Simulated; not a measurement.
Y$_{2}$N (anti-CdI2 type), relaxed and computed with several functionals (plane waves, PAW).

| functional | a (Å) | c (Å) | V (Å³/atom) | ΔH_f (eV/atom) | B₀ by P(V) fit (GPa) |
|---|---|---|---|---|---|
| PBEsol | 3.464 | 5.929 | 20.53 | -1.16 | 75.6 |
| r²SCAN | 3.515 | 5.962 | 21.27 | -1.20 | 77.4 |
| PBE | 3.511 | 5.975 | 21.26 | -1.04 | 72.3 |

Constructed cells (a structure type filled with these elements, in neither database checked): Y2N, anti-CdI2 type. All cells were relaxed under the symmetry of their starts (and spin orders); stability against distortions was not tested throughout. Rows with no word on spin ran without spin polarisation. Spin–orbit coupling is left out wherever it is not named.

Potentials: the later of the program's two PAW sets.

The program is a plane-wave DFT code.

Formation energies count from the lowest solids of the elements computed at the same level, not from gases.
